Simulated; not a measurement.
Theory: DFT PBE, scalar-relativistic, plane waves, PAW. Cutoff 420 eV, Γ-centred meshes of about 0.25 Å⁻¹ or finer for metals and 0.3 Å⁻¹ for insulators (2π included), Gaussian smearing. No spin polarisation.

A search for Si3B relaxed 21 candidates briefly (structure types from databases with the species swapped, cells proposed by chemical analogy and random cells on Wyckoff sites, of up to 16 atoms) and refined the best few, then tested the leader with random kicks and phonons.

Formation energies are uncorrected and refer to the elements' standard structures at the same level.

**Question.** Which structure came out lowest?

**Answer.** Space group Pmmn (No. 59), orthorhombic, a = 3.384 Å, b = 7.247 Å, c = 5.273 Å. Si on a site of symmetry m is surrounded by 1 B at 2.00 Å and 3 Si at 2.38–2.41 Å; Si on a site of symmetry mm2 has 2 B at 2.03 Å and 2 Si at 2.38 Å; B has 4 Si at 2.00–2.03 Å. It came from a cell built on the sites of a database cell of YAu3 (Pmmn). The next of the refined candidates lies 23 meV/atom higher. Its energy over the elements is +0.16 eV/atom, and it has no gap on the mesh. Its phonons show no mode under −5 cm⁻¹ on the q points computed, but dip to 18i cm⁻¹ between them, so its stability is open.

Space group Pmmn:1 (No. 59). a = 3.384 Å, b = 7.247 Å, c = 5.273 Å, α = 90.00°, β = 90.00°, γ = 90.00°
| atom | site | symmetry | x | y | z |
| --- | --- | --- | --- | --- | --- |
| Si | 4e | m.. | 0.5000 | 0.7340 | 0.1617 |
| Si | 2b | mm2 | 0.0000 | 0.5000 | 0.5734 |
| B | 2a | mm2 | 0.5000 | 0.5000 | 0.3614 |

It is the lowest found for this formula, but the separate elements lie lower; larger cells weren't tried. The runs of the search kept here took about 58 CPU minutes on Arm Neoverse V2, a shared host. Some candidate types were left out of the draw beforehand, so a known form may be missing.
